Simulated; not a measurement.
With PBE (plane waves, PAW), ScSiCN in the trigonal phase (P3m1; Sc on 1b, Si on 1c, C on 1b, N on 1c) relaxes to a = 3.311 Å, c = 5.236 Å. Its formation energy from the elements is -754 meV/atom, with no fitted shifts.

It is gapped at this level: 1.91 eV (indirect). The valence maximum lies at K and the conduction minimum at H (2 equivalent valleys). Electrons at the band edge weigh 0.60, 0.60, 11 mₑ (principal values). The hole mass is 0.75, 0.97, 0.97 mₑ (principal values).

An equation-of-state fit gives a bulk modulus of 158 GPa.

The start of the workflow was typed in or built on a structure type; neither database checked (COD, Materials Project) lists it. Its standing as an ambient phase is unchecked. Symmetry was held in the PBE relaxation; its stability against distortions is not shown here. The run is not spin-polarised. The volume moved by -16 % from the start of the relaxation. The references are the lowest solids computed at this level, not always the standard phases (solids in place of the gases).

Potentials: the earlier of the program's two PAW sets.
